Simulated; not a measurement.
WC-type EuBi

The computed numbers are results of PBE+U (U_eff = 6 eV on Eu 4f), scalar-relativistic (collinear spin) in a plane-wave PAW code at 420 eV, Γ-centred 8×8×8 mesh, 0.05 eV Gaussian smearing; PAW files: the program's generated set soft_2.

```cif
data_structure
_symmetry_space_group_name_H-M 'P 1'
_symmetry_Int_Tables_number 1
_cell_length_a 4.2311
_cell_length_b 4.2311
_cell_length_c 4.7989
_cell_angle_alpha 90.000
_cell_angle_beta 90.000
_cell_angle_gamma 120.000
_cell_volume 74.40
loop_
_atom_site_label
_atom_site_type_symbol
_atom_site_fract_x
_atom_site_fract_y
_atom_site_fract_z
_atom_site_occupancy
Eu1 Eu 0.00000 0.00000 0.00000 1
Bi1 Bi 0.66667 0.33333 0.50000 1
```

This is a trial structure made by placing the elements on a prototype's sites, so it needn't be the stable form.

The geometry is fixed. Moments are started on Eu in several ways. q is the propagation vector of an order in a doubled cell, in units of this cell's reciprocal vectors; doubled cells take an equivalent mesh or are counted from a ferromagnetic run in the same cell, unless said otherwise. Energies count from the first row, the state in which the cell was relaxed.

The starts:
- ferromagnetic
- no spin polarisation
- antiparallel, q = (0, 0, 1/2)
- antiparallel, q = (0, 1/2, 0)

Which start ends lowest?

Lowest: antiparallel, q = (0, 0, 1/2).

```tsv
start	largest typed moment (μB)	ΔE (meV/atom)	gap on the mesh (eV)	P (GPa)	final spin moments (μB)
ferromagnetic	7.66*	0.0	metal	0.0	Eu 6.96
no spin polarisation	0.00	4903.3	metal	-1.6	none
antiparallel, q = (0, 0, 1/2)	6.00*	-5.3	metal	0.0	Eu 6.99, -6.99
antiparallel, q = (0, 1/2, 0)	6.00*	-1.9	metal	0.0	Eu 6.98, -6.98
```

A star marks runs that didn't start from the typed moments alone: they went on from the state of an earlier run.

The next distinct energy lies only 3.4 meV/atom above the lowest at one geometry; relaxing each state, or a finer mesh, could change the order.

The program marks the state without spin polarisation as possibly unstable.

The row without spin polarisation prices the pairing of the open shell's electrons, in one of several fillings that the shell can take under U, not a magnetic ordering energy.

Only orders that fit these small cells were tried, so the real crystal's order may be another.

These numbers lack spin–orbit coupling. Site moments are of spin, integrated over atomic spheres.

Wall times, where recorded: PBE+U fixed-volume relaxation (2 atoms), 37 s; PBE+U single point (4 runs, 2 to 4 atoms), 20 to 66 s each. They ran on 2 threads of AMD EPYC 7R43 (Zen 3). Launch command: `dft run input.yaml --threads 2 --pin off --max-ram 2662MiB --backend cpu --events-out ev --progress --plain --runs-dir out`. Each time covers all that its run computed. The hosts were shared, so the times are rough. The program was a development build.
